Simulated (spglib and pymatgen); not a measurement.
CaIn$_{2}$: one structure

```
CELL_PARAMETERS angstrom
      4.90335     0.00000     0.00000
     -2.45168     4.24643     0.00000
      0.00000     0.00000     7.81143
ATOMIC_POSITIONS crystal
  Ca 0.00000 0.00000 0.75000
  Ca 0.00000 0.00000 0.25000
  In 0.33333 0.66667 0.95051
  In 0.66667 0.33333 0.04949
  In 0.66667 0.33333 0.45051
  In 0.33333 0.66667 0.54949
```

Question: Compute the reciprocal basis b1, b2, b3 (a_i·b_j = 2π δ_ij).

Answer: rows in 1/Å:
```
1.2814  0.7398  0.0000
0.0000  1.4796  0.0000
0.0000  0.0000  0.8044
```

Zone volume 1.525 Å⁻³.

Question: Reduce the Γ-centred 5×5×3 Monkhorst–Pack mesh by symmetry and time reversal: how many points are left?

Answer: 10 of 75.

Structure: Materials Project mp-21068, relaxed with DFT. Worked out with spglib and pymatgen to 0.01 Å.
